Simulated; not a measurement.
A starting guess for Nb:

```yaml
crystal:
  lattice:
    - [-1.65000, 1.65000, 1.65000]
    - [1.65000, -1.65000, 1.65000]
    - [1.65000, 1.65000, -1.65000]
  atoms:
    - { symbol: Nb, position: [0.00000, 0.00000, 0.00000] }
```

**Question.** What pressure does r²SCAN in a plane-wave PAW code find here?

**Answer.** 1.0 GPa.

**Question.** Cell and atoms are relaxed under the start's symmetry. What changes?

**Answer.** The volume grows by 0.6 % and the energy changes by 0 meV/atom; space group Im-3m. Structure at the end of this first relaxation, on a coarse k-mesh:
```yaml
crystal:
  lattice:
    - [-1.65314, 1.65314, 1.65314]
    - [1.65314, -1.65314, 1.65314]
    - [1.65314, 1.65314, -1.65314]
  atoms:
    - { symbol: Nb, position: [0.00000, 0.00000, 0.00000] }
```

The r²SCAN relaxation kept the symmetry of its start. The run is not spin-polarised.

Potentials: the later of the program's two PAW sets.
